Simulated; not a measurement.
A relaxed structure of FeCo is spoiled in several ways and relaxed again each time (noise and exchanges are one random draw each; squeezed and stretched starts keep its symmetry, which their runs cannot lower; pressure is positive under compression). Computed with PBE (plane waves to 420 eV, PAW, scalar-relativistic).

```cif
data_CoFe
_chemical_formula_sum 'Fe1 Co1'
_space_group_name_H-M_alt 'Pm-3m'
_space_group_IT_number 221
_space_group_name_Hall '-P 4 2 3'
_cell_length_a 2.84502
_cell_length_b 2.84502
_cell_length_c 2.84502
_cell_angle_alpha 90.000
_cell_angle_beta 90.000
_cell_angle_gamma 90.000
loop_
_atom_site_label
_atom_site_type_symbol
_atom_site_symmetry_multiplicity
_atom_site_Wyckoff_symbol
_atom_site_fract_x
_atom_site_fract_y
_atom_site_fract_z
_atom_site_occupancy
Fe1 Fe 1 a 0.00000 0.00000 0.00000 1
Co1 Co 1 b 0.50000 0.50000 0.50000 1
```

```csv
change,first pressure (GPa),first V (Å³/atom),released (eV/atom),moves,outcome,final group,E − E(parent) (eV/atom)
stretched uniformly to 115 % of its volume,?,13.24,?,6,?,?,?
with every coordinate shifted by Gaussian noise of σ = 0.2 Å,–,11.51,1.5,9,returns to the parent,Pm-3m,0.00
with every coordinate shifted by Gaussian noise of σ = 0.3 Å,32.9,11.51,1.03,8,returns to the parent,Pm-3m,0.00
"doubled along one cell vector, shaken by Gaussian noise of σ = 0.08 Å a coordinate",2.2,11.51,0.07,5,returns to the parent,Pm-3m,0.00
```

Question: What belongs in the gaps?

Answer: 
- stretched uniformly to 115 % of its volume, first pressure (GPa): -19.0
- stretched uniformly to 115 % of its volume, released (eV/atom): 0.12
- stretched uniformly to 115 % of its volume, outcome: returns to the parent
- stretched uniformly to 115 % of its volume, final group: Pm-3m
- stretched uniformly to 115 % of its volume, E − E(parent) (eV/atom): 0.00

First-step values come from each run's starting, coarser k-mesh (11×11×11, 11×11×6). Each cell has its own k-point mesh; energy differences are given only to the digits this allows. Spin states reached: ferromagnetic; spin orders were not searched systematically.
